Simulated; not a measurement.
FeTe₂ in space group Pnnm (No. 58; Fe on 2a, Te on 4g) at seven volumes, PBEsol (plane waves, PAW), shape and atoms relaxed at each. One row is withheld.

| V (Å³/atom) | P (GPa) |
|---|---|
| 18.535 | 13.09 |
| 19.146 | 7.94 |
| 19.757 | 3.62 |
| 20.369 | 0.00 |
| 20.980 | -3.04 |
| 21.591 | -5.58 |
| 22.202 | ? |

Fit the shown pressures and predict the withheld one.

Third-order Birch–Murnaghan: P = (3/2)B₀(x^(7/2) − x^(5/2))[1 + (3/4)(B′ − 4)(x − 1)] with x = (V₀/V)^(2/3). Least squares on the six rows gives V₀ = 20.369 Å³/atom, B₀ = 110.3 GPa, B′ = 4.85. At V = 22.202, x = 0.9442 and P = -7.72 GPa. The run itself gave -7.71 GPa.

The first step of the workflow began from a Materials Project structure, measured or hypothetical; the Crystallography Open Database files this formula in space group No. 58, but the cells were not matched. Its standing as an ambient phase is unchecked. The PBEsol relaxation kept the symmetry of its start; its stability against distortions is not shown here. No spin polarisation was allowed. Spin–orbit coupling is left out wherever it is not named.

Potentials: the later of the program's two PAW sets.
